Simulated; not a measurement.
Be₂C (fluorite or antifluorite type, space group No. 225), PBEsol (plane waves, PAW). The conduction-band minimum lies at X, with 3 equivalent valleys. Second derivatives d²E/dk² of the lowest band at one valley (eV·Å²), along Cartesian directions:

| direction | d²E/dk² |
|---|---|
| [100] | 10.94 |
| [010] | 33.14 |
| [001] | 33.14 |
| [110] | 22.04 |
| [101] | 22.04 |
| [011] | 33.12 |

### Question
Find the principal effective masses, the density-of-states mass and the conductivity mass.

### Answer
Off-diagonal terms follow from H_xy = H[110] − (H_xx + H_yy)/2, and m*/mₑ = 7.620 eV·Å² over each eigenvalue: 0.23, 0.23, 0.70. One valley's DOS mass (m₁m₂m₃)^(1/3) = 0.33, conductivity mass 3/(Σ 1/mᵢ) = 0.30 mₑ.

### Question
What effective density of states Nc follows at 300 K for parabolic valleys?

### Answer
Nc = 2.509e19 × 3 × (0.33)^(3/2) ≈ 1.4e19 cm⁻³.

Space group Fm-3m (fluorite or antifluorite type). Symmetry was held in the PBEsol relaxation.

Potentials: the earlier of the program's two PAW sets. The files were generated under PBE; for other functionals the program regenerates the frozen cores, and for LDA and PBEsol the local potential too.

Edges and masses are those of Kohn–Sham bands, whose gap is no quasiparticle gap.
